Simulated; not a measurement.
Values for one crystal, relaxed and computed with plane-wave PAW r²SCAN; other levels are named.

- Volume per atom = 13.57 Å³
- Electronic character = metallic (no gap)
- Density of states at the Fermi level = 0.51 states/eV per atom (mean over ±0.08 eV)
- Formation energy from the elements (no fitted shifts) = -3.15 eV/atom
- Bulk modulus (Birch–Murnaghan fit) = 131 GPa
- Gap with spin–orbit coupling = none (metallic)
- Pressure derivative B′ = 4.8

Question: Which of these materials gives this?
A. ZrPRu, Pnma (Zr on 4c, P on 4c, Ru on 4c)
B. YbO, rock salt
C. NdSb, rock salt
D. CoPdO2, R-3m (Pd on 3a, Co on 3b, O on 6c)

Answer: B, YbO, rock salt

Space group Fm-3m (rock salt). The workflow started from an entry of the Crystallography Open Database (COD). Its standing as an ambient phase is unchecked. Symmetry was held in the r²SCAN relaxation; whether a distortion lowers the energy is not shown. The workflow began spin-polarised and lost its moments. That is expected for divalent Yb, whose 4f shell is full. The 4f shell is in the valence. No Hubbard U is applied. Semilocal functionals without U tend to put filled 4f levels too high, which can close a gap, so the metallic result may not hold for the real compound. The references are the lowest solids computed at this level, not always the standard phases (solids in place of the gases). Spin–orbit coupling is left out wherever it is not named.

Potentials: the later of the program's two PAW sets.
